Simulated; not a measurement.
A run. Input:

Input:
```yaml
crystal:
  lattice:
    - [1.901613619, 1.0978971348, 6.3048935642]
    - [-1.901613619, 1.0978971348, 6.3048935642]
    - [0.0, -2.1957942697, 6.3048935642]
  atoms:
    - { symbol: Y, position: [0.7388408911, 0.7388408911, 0.7388408911] }
    - { symbol: Y, position: [0.2611591089, 0.2611591089, 0.2611591089] }
    - { symbol: B, position: [0.0, 0.0, 0.0] }
kpoints:
  mp_grid: { grid: [13, 13, 13] }
basis: { xc_grid: 2 }
hamiltonian:
  xc: pbe
  pseudopotentials: { paw: { folder: ./paw }, kind: paw }
scf:
  occupations: { method: gaussian, width: 0.05 }
relax:
  f_tol: 0.01
  max_steps: 60
  cell: { stress_tol: 0.008 }
output: { eigenvalues: true }
```

Output (shortened):

```
basis.fft_grid_basis auto: the FFT boxes are laid along the combinations [[1, 0, -1], [0, 1, -1], [0, 0, 1]] of the cell's own vectors, 3.803, 3.803 and 6.676 …
Pseudopotential: Y, paw, valence charge 11
Pseudopotential: B, paw, valence charge 3
Functional definition: PBE
Crystal: 3 atoms, lattice volume = 78.979 Å³
Basis set: ecut = 420 eV, 1545 PW (Γ), FFT grids on a1−a3, a2−a3, a3, exchange–correlation on 54×54×90 points (8 copies of the dense FFT grid, shifted against one another)
Bands: 17, of which v1, the nominal top of the filled ones, is band 13 counted from 1 (12 counted from 0)
Symmetry: 12 space group operations
Space group: R-3m (ITA 166), of the structure as read, at distance tolerance 4.3e-5 Å
k-points: 231 of 2197
the search or the solves at the SCF's close seem to have found levels that the self-consistency loop had missed (the run counts 2) …
SCF 1 converged in 10 iterations: F = -7853.201730 eV  dr2 = 3.98e-9
relax step   1: F+E_penalty+E_count = -7853.20173017 eV  Δ(F+E_penalty+E_count) = +0.000e0 eV  max|allowed force component| = 6.658e-2 eV/Å  Δτ_max = 0.0000 Å  P = +0.006 GPa  Ω = 78.979 Å³  (10 SCF iters, dr2 threshold 1.00e-7 eV, accepted)
Crystal: 3 atoms, lattice volume = 77.383 Å³
Basis set: ecut = 420 eV, 1497 PW (Γ), FFT grids on a1−a3, a2−a3, a3, exchange–correlation on 54×54×90 points (8 copies of the dense FFT grid, shifted against one another)
SCF 2 converged in 7 iterations: F = -7853.200203 eV  dr2 = 1.56e-8
relax step   2: F+E_penalty+E_count = -7853.20020298 eV  Δ(F+E_penalty+E_count) = +1.527e-3 eV  max|allowed force component| = 1.251e-1 eV/Å  Δτ_max = 0.0676 Å  P = -0.712 GPa  Ω = 77.383 Å³  energy of the carried Pulay correction = +2.054e-4 eV  (7 SCF …
Crystal: 3 atoms, lattice volume = 77.922 Å³
Basis set: ecut = 420 eV, 1515 PW (Γ), FFT grids on a1−a3, a2−a3, a3, exchange–correlation on 54×54×90 points (8 copies of the dense FFT grid, shifted against one another)
SCF 3 converged in 12 iterations: F = -7853.203986 eV  dr2 = 2.57e-14
relax step   3: F+E_penalty+E_count = -7853.20398609 eV  Δ(F+E_penalty+E_count) = -2.256e-3 eV  max|allowed force component| = 1.732e-2 eV/Å  Δτ_max = 0.0329 Å  P = -0.191 GPa  Ω = 77.922 Å³  energy of the carried Pulay correction = +1.356e-4 eV  (12 SCF iters, accepted)
Crystal: 3 atoms, lattice volume = 77.552 Å³
Basis set: ecut = 420 eV, 1503 PW (Γ), FFT grids on a1−a3, a2−a3, a3, exchange–correlation on 54×54×90 points (8 copies of the dense FFT grid, shifted against one another)
SCF 4 converged in 5 iterations: F = -7853.204243 eV  dr2 = 3.72e-8
relax step   4: F+E_penalty+E_count = -7853.20424283 eV  Δ(F+E_penalty+E_count) = -2.567e-4 eV  max|allowed force component| = 2.466e-3 eV/Å  Δτ_max = 0.0043 Å  P = -0.022 GPa  Ω = 77.552 Å³  energy of the carried Pulay correction = +1.835e-4 eV  (5 SCF …
Crystal: 3 atoms, lattice volume = 77.431 Å³
SCF 5 converged in 6 iterations: F = -7853.204316 eV  dr2 = 1.09e-9
relax step   5: F+E_penalty+E_count = -7853.20431558 eV  Δ(F+E_penalty+E_count) = -7.275e-5 eV  max|allowed force component| = 2.785e-3 eV/Å  Δτ_max = 0.0020 Å  P = +0.014 GPa  Ω = 77.431 Å³  energy of the carried Pulay correction = +1.993e-4 eV  (6 SCF …
Crystal: 3 atoms, lattice volume = 77.393 Å³
SCF 6 converged in 6 iterations: F = -7853.204326 eV  dr2 = 5.47e-10
relax step   6: F+E_penalty+E_count = -7853.20432596 eV  Δ(F+E_penalty+E_count) = -1.037e-5 eV  max|allowed force component| = 1.610e-3 eV/Å  Δτ_max = 0.0013 Å  P = +0.007 GPa  Ω = 77.393 Å³  energy of the carried Pulay correction = +2.042e-4 eV  (6 SCF …
Crystal: 3 atoms, lattice volume = 77.393 Å³
SCF 7 converged in 6 iterations: F = -7853.204146 eV  dr2 = 1.57e-13
relax step   7: F+E_penalty+E_count = -7853.20414571 eV  Δ(F+E_penalty+E_count) = +1.802e-4 eV  max|allowed force component| = 1.608e-3 eV/Å  Δτ_max = 0.0000 Å  P = +0.004 GPa  Ω = 77.393 Å³  stress off target by 5.80e-3 GPa  SCF on the basis re-selected at …
SCF converged after 6 iterations
Free energy (F): -7853.204146 eV
Harris-Foulkes:  -7853.204146 eV  (|F-HF|=9.09e-13)
Internal energy: -7853.194526 eV  (E = F + TS)
E sigma→0 (E₀):  -7853.199336 eV
Entropy (-TS):   -0.009619 eV (-3.206 meV/atom)
Fermi energy:    8.292233 eV
--- Per-component energies (eV) ---
  E_band       = -244.242561
  E_kinetic    = 677.031715
  E_local      = -1382.134675  (includes V_loc(G=0)·N_el)
  E_nonlocal   = 62.152920
  E_hartree    = 462.590097
  E_xc         = -389.019365
  E_vxc        = -448.134278  (∫ρ·V_xc dr)
  E_paw        = -5709.181252  (= ΣΔE_a)
  E_vpaw       = -78.338490  (= ΣTr[D̂ρ^β])
  E_aug_tail   = 0.000051  (compensation charges beyond the density's cutoff)
  E_ewald      = -1574.634018
  E_smearing   = -0.009619  (= −TS)
  E_closure    =  0.000000  (closes the sum)
  Σ components = -7853.204146   (vs F -7853.204146, Δ=0.00e0)
--- Forces (eV/Å), atoms counted from 1 ---
  atom   1  Y      0.00000000     0.00000000     0.00160775
  atom   2  Y      0.00000000     0.00000000    -0.00160775
  atom   3  B      0.00000000     0.00000000     0.00000000
  max |Σ_I F_I| component: 4.63e-18 eV/Å
--- Stress (GPa, compression-positive) ---
        0.003424       0.000000       0.000000
        0.000000       0.003424       0.000000
        0.000000       0.000000       0.005798
  P = ⅓ Tr σ = 0.0042 GPa (0.042 kbar)
--- Band table (eV; the first three rows and the last of 231) ---
  k-point 0: bands = ["-33.8076", "-33.7650", "-14.0274", "-13.6976", "-13.6976", "-13.6462", "-13.6462", "-13.6311", "1.7955", "5.6534", "6.9843", "8.1079", "8.1079", "10.3947", "10.3947", "10.4759", "11.9171"]
  k-point 1: bands = ["-33.8056", "-33.7641", "-14.0207", "-13.7175", "-13.7027", "-13.6628", "-13.6492", "-13.6315", "1.8752", "5.7553", "6.8878", "8.1177", "8.1388", "10.2289", "10.4623", "10.5205", "11.5566"]
  k-point 2: bands = ["-33.8000", "-33.7619", "-14.0023", "-13.7691", "-13.7165", "-13.7074", "-13.6578", "-13.6364", "2.0972", "6.0426", "6.6830", "8.0860", "8.2120", "9.8273", "10.6521", "10.6570", "10.9094"]
  k-point 230: bands = ["-33.8004", "-33.7694", "-13.9470", "-13.7367", "-13.6970", "-13.6893", "-13.6650", "-13.6550", "2.1278", "4.9203", "8.0035", "8.0578", "8.2189", "9.6355", "10.3356", "10.6730", "11.5628"]
--- Relaxed structure (6 steps of the walk, 5 accepted, 1 SCFs on fresh bases) ---
  F+E_penalty+E_count = -7853.20414571 eV   max|allowed force component| = 1.608e-3 eV/Å   (the final SCF, on the basis selected at the relaxed cell)
  cell:  # Å, volume = 77.3926 Å³
    - [1.8821503484608755, 1.0866600103225625, 6.30666843149056]
    - [-1.8821503484608755, 1.0866600103225625, 6.30666843149056]
    - [0.0, -2.1733200206951393, 6.306668431481943]
  atoms:
    - { symbol: Y, position: [0.7409782675908473, 0.7409782675908473, 0.7409782675908473] }
    - { symbol: Y, position: [0.25902173240915255, 0.25902173240915255, 0.2590217324091526] }
    - { symbol: B, position: [0.0, 0.0, 0.0] }
```

Cost: around 5 core-minutes (rough) on shared cores.

The start of the workflow was typed in or built on a structure type; neither database checked (COD, Materials Project) lists it. Whether it is the stable phase at ambient conditions was not checked. Symmetry was held in the PBE relaxation; its stability against distortions is not shown here. No spin polarisation was allowed. Spin–orbit coupling is left out wherever it is not named.

Potentials: the earlier of the program's two PAW sets.

The program is a plane-wave DFT code.
